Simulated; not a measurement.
HfO₂ in space group P4_2/nmc (No. 137; Hf on 2a, O on 4d) under volume change, the unnamed program at the LDA level (PAW), shape and atoms relaxed at each volume.

```tsv
V (Å³/atom)	E − E(relaxed) (meV/atom)	P (GPa)	gap on the k-mesh (eV)
9.681	71.3	26.28	4.27
10.001	29.6	15.87	4.35
10.320	6.9	7.19	4.41
10.639	0.0	-0.01	4.48
10.958	6.1	-5.89	4.54
11.277	22.8	-10.66	4.55
11.597	47.9	-14.43	4.56
```

What does a third-order Birch–Murnaghan fit give for V₀, B₀ and B′?

V₀ = 10.64 Å³/atom, B₀ = 214 GPa, B′ = 5.6.

How does the gap respond to volume over the whole range?

From the smallest to the largest volume, dE_g/d ln V averages about 1.6 eV (for the gap sampled on this mesh). The response isn't uniform: the gap shrinks steadily under compression, but hardly grows any more beyond 10.958 Å³/atom, so the slope at equilibrium is steeper than this average.

This is a known high-temperature phase of the composition, computed here at zero temperature; only the relaxed cell is at zero pressure. Symmetry was held in the LDA relaxation; phonons on a q-mesh show no instability. The run is not spin-polarised. Scalar-relativistic: spin–orbit coupling is off unless named, which matters more the heavier the elements.

Potentials: the later of the program's two PAW sets.
